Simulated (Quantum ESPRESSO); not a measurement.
```xyz
12
Lattice="-3.6508 3.6508 3.2190 3.6508 -3.6508 3.2190 3.6508 3.6508 -3.2190" Properties=species:S:1:pos:R:3 pbc="T T T"
V      3.6508     0.0000     1.6095
V      0.0000     0.0000     3.2190
Bi     0.0000     0.0000     0.0000
Bi     0.0000     3.6508     1.6095
O      2.3253     3.6508     1.0991
O      3.6508    -1.3254     2.7086
O      1.3254     0.0000     4.3181
O      3.6508     1.3254     2.7086
O      2.3253     0.0000     0.5104
O      0.0000     1.3254     2.1199
O      4.9762     0.0000     0.5104
O      3.6508     2.3253    -1.0991
```
The cell comes from the Materials Project (a computed structure). It is VBiO4 in I4₁/amd; whether this form has been observed was not checked. Stability against distortions was not tested. The run has no spin polarisation.

A lattice sum over point charges, one formal value an element (V +5, Bi +3, O -2), with no Sternheimer factor, costs far less than a self-consistent run. Taken along the main axis of each site's self-consistent tensor, it gives:

```json
[
 {"site": "V (atoms 1, 2)", "V along that axis, point charges (a.u.)": "-0.030"},
 {"site": "Bi (atoms 3, 4)", "V along that axis, point charges (a.u.)": "0.037"},
 {"site": "O (atoms 5, 6, 7, 8, 9, 10, …)", "V along that axis, point charges (a.u.)": "-0.169"}
]
```

Task: How do the values of the PAW reconstruction of the field gradient on a scalar-relativistic PBE ground state (a modified build of Quantum ESPRESSO, JTH datasets) compare?

Result: 
```tsv
site	Vzz, PAW (a.u.)	PAW over point charges
V	-0.360	12
Bi	0.872	24
O	-0.345	2.0
```
  Cores are frozen. Against all-electron runs on small test molecules, this scheme's |Vzz| missed by −2 to +6 % on O. V, Bi had no test against all-electron runs. Spin–orbit coupling is left out, a limit on Bi.
